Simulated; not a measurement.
Yb:
```
CELL_PARAMETERS angstrom
      0.00000     2.59955     2.59955
      2.59955     0.00000     2.59955
      2.59955     2.59955     0.00000
ATOMIC_POSITIONS crystal
  Yb 0.00000 0.00000 0.00000
```

Relaxed with r²SCAN. Special points in fractions of this cell's reciprocal vectors: Γ (0.000, 0.000, 0.000); X (0.500, 0.000, 0.500); U (0.625, 0.250, 0.625); K (0.375, 0.375, 0.750); L (0.500, 0.500, 0.500); W (0.500, 0.250, 0.750).

Problem. List the band energies nearest the Fermi level at these points for r²SCAN (plane waves, PAW).

Solution. In eV from the Fermi level; about four levels below and three above (degenerate sets whole), none deeper than 8.9 eV; points with the same levels are listed once.

```tsv
k	below	above
Γ	-0.39 -0.39 -0.39 -0.33 -0.33 -0.33	3.21 3.21 3.21
X	-0.39 -0.32 -0.32 -0.30	0.15 1.78 7.09
U	-0.39 -0.31 -0.30 -0.18	0.17 1.30 4.91
L	-0.41 -0.33 -0.30 -0.30	0.30 2.93 2.93
W	-0.37 -0.37 -0.30 -0.02	0.85 0.85 3.28
```

Space group Fm-3m (fcc (Cu type)). The cell was relaxed with r²SCAN under the symmetry of its start. The workflow began spin-polarised and lost its moments. The volume moved by -15 % from the start of the relaxation. The 4f shell is in the valence. No Hubbard U is applied. Scalar-relativistic: spin–orbit coupling is off unless named, which matters more the heavier the elements.

Potentials: the later of the program's two PAW sets.
